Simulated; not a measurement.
SrSnO₃:
```
SrSnO3
1.0
    4.05867     0.00000     0.00000
    0.00000     4.05867     0.00000
    0.00000     0.00000     4.05867
Sr Sn O
1 1 3
Direct
  0.00000   0.00000   0.00000
  0.50000   0.50000   0.50000
  0.00000   0.50000   0.50000
  0.50000   0.50000   0.00000
  0.50000   0.00000   0.50000
```

Relaxed with PBEsol.

### Question
Give the optical modes at the zone centre with their infrared and Raman activity from DFPT, PBEsol (plane waves, PAW).

### Answer
Transverse frequencies, without the LO–TO term; a row sums one degenerate level.

```json
[
 {"ω (cm⁻¹)": "57", "degeneracy": "3", "IR ((D/Å)²/amu)": "23.27", "Raman (Å⁴/amu)": "0", "activity": "IR", "symmetry": "T1u"},
 {"ω (cm⁻¹)": "146", "degeneracy": "3", "IR ((D/Å)²/amu)": "0.00", "Raman (Å⁴/amu)": "0", "activity": "silent", "symmetry": "T2u"},
 {"ω (cm⁻¹)": "216", "degeneracy": "3", "IR ((D/Å)²/amu)": "23.98", "Raman (Å⁴/amu)": "0", "activity": "IR", "symmetry": "T1u"},
 {"ω (cm⁻¹)": "690", "degeneracy": "3", "IR ((D/Å)²/amu)": "43.59", "Raman (Å⁴/amu)": "0", "activity": "IR", "symmetry": "T1u"}
]
```

### Question
How high does the top mode go among those that the LO–TO term moves?

### Answer
780 cm⁻¹ for q along x.

Space group Pm-3m (cubic perovskite). A made-up cell: these elements were put on the sites of a structure type; the Crystallography Open Database files this formula in space group No. 221, but the cells were not matched. Whether it is the stable phase at ambient conditions was not checked. Symmetry was held in the PBEsol relaxation. At this level the phase is dynamically unstable (imaginary phonons). Scalar-relativistic: spin–orbit coupling is off unless named, which matters more the heavier the elements.

Potentials: the later of the program's two PAW sets.
